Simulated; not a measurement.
Input file for the program:

Input:
```yaml
crystal:
  lattice:
    - [3.307285443, 0.0, 0.0]
    - [0.0, 3.307285443, 0.0]
    - [0.0, 0.0, 3.307285443]
  atoms:
    - { symbol: Sc, position: [0.5, 0.5, 0.5] }
    - { symbol: Al, position: [0.0, 0.0, 0.0] }
kpoints:
  mp_grid: { grid: [12, 12, 12] }
  band_path:
    path:
      - [[0.0, 0.0, 0.0], [0.0, 0.5, 0.0], [0.5, 0.5, 0.0], [0.0, 0.0, 0.0], [0.5, 0.5, 0.5], [0.0, 0.5, 0.0]]  # Γ-X-M-Γ-R-X
      - [[0.5, 0.5, 0.5], [0.5, 0.5, 0.0]]  # R-M
    npoints: 18
basis: { xc_grid: 2 }
hamiltonian:
  xc: lda
  pseudopotentials: { kind: paw }
scf:
  n_extra_bands: 8
  convergence: { dr2_threshold: 0.0000000001 }
  occupations: { method: gaussian, width: 0.1 }
checkpoint: { write: metal.run }
output:
  forces: true
  stress: true
  eigenvalues: true
  cutoff_correction: 700 eV
  dos:
    e_range: [-15.0, 12.0]
    de: 0.05
    nscf_kmesh: { grid: [19, 19, 19] }
    projected: { site_lists: { cell: [Al, Sc] } }
```

Output (shortened):

```
Pseudopotential: Sc, paw, valence charge 11
Pseudopotential: Al, paw, valence charge 3
Functional definition: SPW92
Crystal: 2 atoms, lattice volume = 36.176 Å³
Basis set: ecut = 420 eV, 739 PW (Γ), exchange–correlation on 48×48×48 points (8 copies of the dense FFT grid, shifted against one another)
Bands: 15, of which v1, the nominal top of the filled ones, is band 7 counted from 1 (6 counted from 0)
Symmetry: 48 space group operations
Space group: Pm-3m (ITA 221), of the structure as read, at distance tolerance 3.3e-5 Å
k-points: 84 of 1728
SCF iter   1: F=—  HF=-2602.874166 eV  |F-HF|=—  |Δ(HF+E_count)|=         —  Δρ=3.99e-3  dr2=5.57e-3  ethr=1.77e-3  ⟨swp⟩=5.1  Hψ=6109  notcnv=0
preconditioner: auto → none
SCF iter   2: F=—  HF=-2602.873604 eV  |F-HF|=—  |Δ(HF+E_count)|=   5.63e-4  Δρ=2.71e-3  dr2=3.54e-3  ethr=3.98e-5  ⟨swp⟩=1.0  Hψ=1932  notcnv=0  defer=12
SCF iter   3: F=—  HF=-2602.872871 eV  |F-HF|=—  |Δ(HF+E_count)|=   7.33e-4  Δρ=3.09e-4  dr2=3.02e-5  ethr=2.53e-5  ⟨swp⟩=1.5  Hψ=1164  notcnv=0  defer=12
SCF iter   4: F=—  HF=-2602.872870 eV  |F-HF|=—  |Δ(HF+E_count)|=   1.41e-6  Δρ=5.81e-5  dr2=5.97e-7  ethr=2.15e-7  ⟨swp⟩=2.0  Hψ=1271  notcnv=0  defer=12
SCF iter   5: F=—  HF=-2602.872868 eV  |F-HF|=—  |Δ(HF+E_count)|=   1.43e-6  Δρ=4.12e-6  dr2=7.55e-9  ethr=4.26e-9  ⟨swp⟩=2.0  Hψ=1532  notcnv=0  defer=12
SCF iter   6: F=—  HF=-2602.872868 eV  |F-HF|=—  |Δ(HF+E_count)|=   2.86e-9  Δρ=1.07e-6  dr2=2.70e-10  ethr=5.39e-11  ⟨swp⟩=2.1  Hψ=1460  notcnv=0  defer=12
SCF iter   7: F=-2602.872868 eV  HF=-2602.872868 eV  |F-HF|=7.28e-12  |Δ(HF+E_count)|=  3.73e-11  Δρ=1.24e-7  dr2=8.50e-12  ethr=1.00e-12  ⟨swp⟩=7.1  Hψ=4425  notcnv=0
SCF 1 converged in 7 iterations: F = -2602.872868 eV  dr2 = 8.50e-12
NSCF: frozen V_eff on 110 k-points
NSCF: frozen V_eff on 220 k-points
SCF converged after 7 iterations
Free energy (F): -2602.872868 eV
Harris-Foulkes:  -2602.872868 eV  (|F-HF|=7.28e-12)
Internal energy: -2602.869590 eV  (E = F + TS)
E sigma→0 (E₀):  -2602.871229 eV
Entropy (-TS):   -0.003279 eV (-1.639 meV/atom)
Estimated correction to a cutoff of 700 eV: -0.001156 eV
Fermi energy:    9.995713 eV
--- Per-component energies (eV) ---
  E_band       = -142.509792
  E_kinetic    = 286.435515
  E_local      = -898.690200  (includes V_loc(G=0)·N_el)
  E_nonlocal   = 98.328872
  E_hartree    = 326.321175
  E_xc         = -143.594371
  E_vxc        = -159.320282  (∫ρ·V_xc dr)
  E_paw        = -1353.841459  (= ΣΔE_a)
  E_vpaw       = -121.906139  (= ΣTr[D̂ρ^β])
  E_aug_tail   = 0.000006  (compensation charges beyond the density's cutoff)
  E_ewald      = -918.189767
  E_core_change = 0.360639  (= ΣΔE_core)
  E_smearing   = -0.003279  (= −TS)
  E_closure    =  0.000000  (closes the sum)
  Σ components = -2602.872868   (vs F -2602.872868, Δ=0.00e0)
  [band-id]    e_kinetic+e_local+e_nonlocal+2·e_hartree+e_vxc+e_vpaw+e_augmentation_tail = -142.509879   (vs E_band -142.509792, Δ=-8.62e-5)
--- Forces (eV/Å), atoms counted from 1 ---
  atom   1  Sc     0.00000000     0.00000000     0.00000000
  atom   2  Al     0.00000000     0.00000000     0.00000000
  max |Σ_I F_I| component: 0.0 eV/Å
--- Stress (GPa, compression-positive) ---
       -0.000241       0.000000       0.000000
        0.000000      -0.000241       0.000000
        0.000000       0.000000      -0.000241
  P = ⅓ Tr σ = -0.0002 GPa (-0.002 kbar)
--- Band table (eV; the first three rows and the last of 84) ---
  k-point 0: bands = ["-38.7725", "-17.6333", "-17.6333", "-17.6333", "1.3969", "9.2491", "9.2491", "12.8365", "12.8365", "12.8365", "13.9922", "13.9922", "13.9922", "18.9772", "18.9772"]
  k-point 1: bands = ["-38.7712", "-17.6489", "-17.6320", "-17.6320", "1.5012", "9.1608", "9.3021", "12.5039", "12.5039", "12.8527", "13.6994", "14.3918", "14.3918", "18.7780", "19.2514"]
  k-point 2: bands = ["-38.7675", "-17.6911", "-17.6282", "-17.6282", "1.8094", "8.8061", "9.4541", "11.9660", "11.9660", "12.8975", "13.2644", "15.1368", "15.1368", "18.2469", "19.5687"]
  k-point 83: bands = ["-38.7146", "-17.7956", "-17.7956", "-17.7956", "7.3457", "7.3457", "7.3457", "9.7420", "13.1621", "13.1621", "13.1621", "13.9861", "13.9861", "17.1583", "17.1583"]
```

Cost: about 6 core-seconds (a rough figure) on shared cores.

The first step of the workflow began from a Materials Project structure, measured or hypothetical; the Crystallography Open Database copy checked does not list it. With Sc and Al taken as one species the cell has the higher symmetry Im-3m, so it may be an ordered model of a mixed-site phase. Whether it is the stable phase at ambient conditions was not checked. The LDA relaxation kept the symmetry of its start; of distortions, only those at the zone centre were tested. The run is not spin-polarised.

Potentials: the later of the program's two PAW sets.

The program is a plane-wave DFT code.
